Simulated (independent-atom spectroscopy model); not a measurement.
BaSrMo₂O₆: microprobe k-ratios

Material: BaSrMo₂O₆, density 6.102 g/cm³ (from a DFT-relaxed cell). Simulated microprobe data: single-scattering Monte Carlo (8000 tracks, Dirac elastic cross sections, Joy-Luo stopping), k-ratios against notional pure-element standards, absorption on the way out, no fluorescence or Coster-Kronig feeding. H to Be give no line. Absorption of lines under 1 keV comes from tables that are poor there, so their k-ratios are uncertain by tens of per cent; lines near an edge of the matrix are ill-defined too.

Beam 20 keV at normal incidence, take-off angle 52.5°.

```
 line  mass share (%)  k-ratio  k / mass fraction  escaping fraction  mean depth (nm)
Ba Lα            26.8    0.226               0.84               0.87              410
Sr Lα            17.1    0.133               0.78               0.61              460
Mo Lα            37.4    0.300               0.80               0.66              450
 O Kα            18.7   0.0517               0.28               0.13              500
```

Run: 1.1 s of CPU time on 1 thread of Intel(R) Xeon(R) Processor @ 2.60GHz (shared host), peak memory 0.87 GiB. The time includes the standards where they had not yet been cached.
